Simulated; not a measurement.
LaOF (space group R-3m)

```yaml
crystal:
  lattice:
    - [2.00661, 1.15851, 6.68924]
    - [-2.00661, 1.15851, 6.68924]
    - [0.00000, -2.31703, 6.68924]
  atoms:
    - { symbol: La, position: [0.74176, 0.74176, 0.74176] }
    - { symbol: La, position: [0.25824, 0.25824, 0.25824] }
    - { symbol: O, position: [0.62311, 0.62311, 0.62311] }
    - { symbol: O, position: [0.37689, 0.37689, 0.37689] }
    - { symbol: F, position: [0.87102, 0.87102, 0.87102] }
    - { symbol: F, position: [0.12898, 0.12898, 0.12898] }
```

This relaxed cell (volume V₀) is scaled evenly in all directions, its shape held. The atoms relax within the cell's symmetry.

Level of theory: PBEsol (plane waves to 420 eV, PAW, scalar-relativistic). k mesh 10×10×10 (Γ-centred), Fermi-Dirac smearing 0.05 eV. E stands for the smeared free energy. Stress and pressure are positive under compression. With the shape held, the modulus is that of even scaling; a crystal free to change shape is softer. LaOF is run without spin polarisation. LaOF was relaxed with its symmetry unable to fall. ΔE is measured from the relaxed starting cell.

```
V (Å³/atom)  ΔE (meV/atom)
-----------  -------------
13.995                71.5
14.384                38.2
14.773                16.1
15.162                 3.8
15.550                 0.0
15.939                 3.4
16.328                13.0
16.717                27.6
17.105            withheld
```

**Question.** Fit a third-order Birch-Murnaghan form (E₀, V₀, B₀, B₀′ free) to the given rows and predict ΔE at V = 17.105.

**Answer.** Least squares on the 8 given rows: ΔE = E₀ + (9V₀B₀/16)·y²·[2 + (B₀′ − 4)y], y = (V₀/V)^(2/3) − 1, with V₀ = 15.554 Å³/atom, B₀ = 118.0 GPa (160.2 GPa = 1 eV/Å³; the term in eV is multiplied by 1000), B₀′ = 5.17, E₀ = 0.05 meV/atom; root-mean-square residual 0.07 meV/atom. At 17.105 the fit gives 46.9 meV/atom; the calculation gives 46.2 meV/atom, so the extrapolation is off by 0.7 (+1.5 %). For the pressure the fit gives -8.8 GPa against the computed -8.4 GPa.

(Under strain, the slope of the energy per volume gives the stress and its curvature an elastic modulus.)
